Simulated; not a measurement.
**Fields on a plane of Zr3N4 (space group Fd-3m)**

```yaml
crystal:
  lattice:
    - [0.00000, 4.54152, 4.54152]
    - [4.54152, 0.00000, 4.54152]
    - [4.54152, 4.54152, 0.00000]
  atoms:
    - { symbol: Zr, position: [0.12500, 0.12500, 0.62500] }
    - { symbol: Zr, position: [0.12500, 0.62500, 0.12500] }
    - { symbol: Zr, position: [0.12500, 0.12500, 0.12500] }
    - { symbol: Zr, position: [0.62500, 0.12500, 0.12500] }
    - { symbol: Zr, position: [0.75000, 0.75000, 0.75000] }
    - { symbol: Zr, position: [0.50000, 0.50000, 0.50000] }
    - { symbol: N, position: [0.36706, 0.36706, 0.89882] }
    - { symbol: N, position: [0.88294, 0.35118, 0.88294] }
    - { symbol: N, position: [0.36706, 0.36706, 0.36706] }
    - { symbol: N, position: [0.35118, 0.88294, 0.88294] }
    - { symbol: N, position: [0.36706, 0.89882, 0.36706] }
    - { symbol: N, position: [0.88294, 0.88294, 0.35118] }
    - { symbol: N, position: [0.89882, 0.36706, 0.36706] }
    - { symbol: N, position: [0.88294, 0.88294, 0.88294] }
```

The slice is a {100} plane (indices of the conventional cell) through the point (0.367, 0.899, 0.367) (fractional), spanned by u = [100] and v = [0 1 -1] in vectors of this cell: u (6.42 Å) and v (6.42 Å, at 90° to u). It covers one period; positions are fractions (u, v).

Atoms on it: Zr at (0.75, 0.23), 0.1 Å off the plane; Zr at (0.25, 0.23), 0.1 Å off the plane; N at (0.00, 0.47); N at (0.50, 0.47), 0.1 Å off the plane; N at (0.00, 0.00); N at (0.50, 0.00), 0.1 Å off the plane. All other atoms lie more than 1 Å from the plane; the nearest are Zr.

Method: PBEsol (plane waves to 420 eV, PAW, scalar-relativistic). k mesh 5×5×5. Near the nuclei the fields are pseudised (PAW); where an atom keeps semicore shells as valence, they peak there. This structure of Zr3N4 comes from the Materials Project and wasn't matched to a measured cell, so whether it has been observed is unchecked; the measured ambient cells at hand have space group No. 220. Zr3N4 is run without spin polarisation. Zr3N4 was relaxed with its symmetry unable to fall.

```
v \ u  0.00  0.12  0.25  0.38  0.50  0.62  0.75  0.88
-----  ----  ----  ----  ----  ----  ----  ----  ----
0.88      x  10.1  11.0   9.4     x   9.4  11.0  10.1
0.75   <3.0   6.7   9.2   4.7  <3.0   4.7   9.2   6.7
0.62    6.3   9.4  10.5   8.3   4.1   8.3  10.5   9.4
0.50      x     x  10.4     x     x     x  10.4     x
0.38      x  <3.0  <3.0  <3.0     x  <3.0  <3.0  <3.0
0.25    7.2     x     x     x   7.2     x     x     x
0.12      x  <3.0     x  <3.0     x  <3.0     x  <3.0
0.00      x     x   8.5     x     x     x   8.5     x
```

Values: electrostatic potential energy of an electron, from the cell's mean, in eV. Points within 0.9 Å of a nucleus are blanked (x), as the pseudised field means little there. Values under 3 eV are set to 3. The zero, the cell's mean, hangs on the PAW cores.

```
|xx8998410147998xxx8997410148998x|
|78999741014799998999974101479998|
|99998631013689999999863101368999|
|99886420002467889887642000246889|
|66553210001223444443321000123556|
|22211000000011111111100000001122|
|00000000000000111110000000000000|
|00000000000000111110000000000000|
|00000000000000111110000000000000|
|00000000000000111110000000000000|
|22211000000011111111100000001122|
|66553210001123444443211000123556|
|99886420002467888887642000246889|
|99998631013689999999863101368999|
|78999741014799998999974101479998|
|xx8998410147998xxx8997410148998x|
|xx7997410137998xxx8997310147997x|
|xx8996200025998xxx8995200026998x|
|x8997311111379988899731111137998|
|99973235553237999997323555323799|
|99732479997423799973247999742379|
|76324899999842367632489999984236|
|3212699xxx9962123212699xxx996212|
|1102798xxx8972011102798xxx897201|
|1102798xxx8972011102798xxx897201|
|3212699xxx9962123212699xxx996212|
|76324899999842367632489999984236|
|99732479998423799973248999742379|
|99973235553237999997323555323799|
|78997311111369988899631111137998|
|xx8996200025998xxx8995200026998x|
|xx7997410137998xxx8997310147997x|
```
Scale: ten equal steps from 0.02 (start of '0') to 0.83 (end of '9'), in the order '0123456789'. Values: electron localisation function (ELF). The map has 32 points along u (one character each, u = 0 at the left) and 32 along v (v = 0 in the bottom row). Points within 0.4 Å of a nucleus are blanked (x), as the pseudised field means little there.

| Quantity | Result |
|---|---|
| Element round which the density of the highest valence band (whole band, smooth part) is largest on this plane | N |
